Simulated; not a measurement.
Phonons of hypothetical Sc (diamond) at Γ, L = (0.5, 0.0, 0.0), X = (0.5, 0.5, 0.0).

hypothetical Sc (diamond)

```yaml
crystal:
  lattice:
    - [0.00000, 3.12890, 3.12890]
    - [3.12890, 0.00000, 3.12890]
    - [3.12890, 3.12890, 0.00000]
  atoms:
    - { symbol: Sc, position: [0.25000, 0.25000, 0.25000] }
    - { symbol: Sc, position: [0.00000, 0.00000, 0.00000] }
```

Method: PBEsol (plane waves to 420 eV, PAW, scalar-relativistic). Harmonic phonons by density-functional perturbation theory on a 14×14×14 k mesh, in cm⁻¹ and rounded to 5; i marks imaginary ones, q is in fractions of the reciprocal vectors of the cell shown, and the three acoustic modes at Γ are left out. Sc is run without spin polarisation. Sc was placed on the diamond prototype; in this space group it isn't among the measured cells at hand, so it is a hypothetical phase, unless it forms under other conditions; the measured ambient cells at hand have space group No. 194. Sc was relaxed with its symmetry unable to fall.

```
q                                wavenumbers (cm⁻¹)
-------------------  ------------------------------
Γ                                          15i (×3)
L = (0.5, 0.0, 0.0)   150i, 140i (×2), 65, 130 (×2)
X = (0.5, 0.5, 0.0)  165i (×2), 120i (×2), 155 (×2)
```

The structure is unstable at this level: the lowest mode is 165i cm⁻¹ at X = (0.5, 0.5, 0.0).

Highest mode: 155 cm⁻¹ at X = (0.5, 0.5, 0.0).
